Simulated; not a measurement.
Na$_{4}$CoO$_{3}$ in space group Cc (No. 9; Pearson symbol mS32), r²SCAN in a plane-wave PAW code, all energies at zero smearing, with the estimated change up to a 700 eV cutoff added, with one set of potentials and settings (totals compare only within such a set). Cell of 16 atoms (8 Na, 2 Co, 6 O): -25590.139 eV.

```
element                             reference phase  E (eV/atom)
-------  ------------------------------------------  -----------
Na                        C2/m, 3 atoms in the cell   -1488.6146
Co       Fm-3m, 1 atoms in the cell, spin-polarised   -5131.5584
O         C2/m, 4 atoms in the cell, spin-polarised    -566.0281
```

Formation energy per atom, worked out: (-25590.139 − 8×(-1488.6146) − 2×(-5131.5584) − 6×(-566.0281))/16 = -1.371 eV/atom (-132 kJ per mol of atoms), at 0 K, without zero-point energy or fitted corrections.

The first step of the workflow began from a Materials Project structure, measured or hypothetical; the Crystallography Open Database files this formula in space group No. 9, but the cells were not matched. Whether it is the stable phase at ambient conditions was not checked. The r²SCAN relaxation kept the symmetry of its start; whether a distortion lowers the energy is not shown. Spin order of the final state: ferromagnetic, the only order run, not a proven ground state. The program gave a warning on the electronic state, which may not be the lowest. No Hubbard U is applied. The references are the lowest solids computed at this level, not always the standard phases (solids in place of the gases).

Potentials: the later of the program's two PAW sets.
